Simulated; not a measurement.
## SbAs2: balancing the decomposition

All numbers below come from DFT PBE, scalar-relativistic, plane waves, PAW. All cells share a 420 eV cutoff and Γ-centred k meshes spaced at most about 0.3 Å⁻¹ (about 0.25 or finer for metals, 2π included). No spin polarisation.

Formation energies are uncorrected and refer to the elements' standard structures at the same level.

Temperature and zero-point effects are left out. These runs have no spin–orbit coupling, which can matter for Sb. In SbAs2 p-4m2 an odd number of electrons in the primitive cell allows no gap without spin; a larger cell or a magnetic state could open one. The reference form of As is held partly by dispersion forces, which this level lacks.

A trial sheet of SbAs2 (reached from: CuS2 type; relaxed: layer group p-4m2 (No. 59), a = 3.744 Å, b = 3.744 Å, γ = 90.0°, thickness 3.60 Å between the outermost nuclei) has a formation energy of 0.442 eV/atom. At its composition the lowest mixture among the elements and 1 reference phase computed alike (others may be missing) consists of these:

```tsv
phase	source	ΔE_f (eV/atom)
As (solid)	element	-0.001
SbAs (R3m)	Materials Project	-0.010
```

The lowest database cell of As (-0.001) lies slightly below the reference, hence the non-zero entry.

Q: Write the balanced decomposition and find its energy per atom, per formula unit and per mole of formula units.

A: Balancing Sb and As gives SbAs2 → As + SbAs. The left side holds 3 atoms, and the products take 1/3 (As) and 2/3 (SbAs) of them. The mixture therefore lies at 1/3 × (-0.001) + 2/3 × (-0.010) = -0.007 eV/atom. The reaction energy is -0.007 − (0.442) = -0.449 eV/atom. Times 3 atoms that is -1.347 eV per SbAs2, and times 96.485 it is -130 kJ per mole of SbAs2. Decomposition is downhill, so the trial structure is unstable against this mixture. The rivals are bulk phases, so the margin includes the cost of making a free sheet.
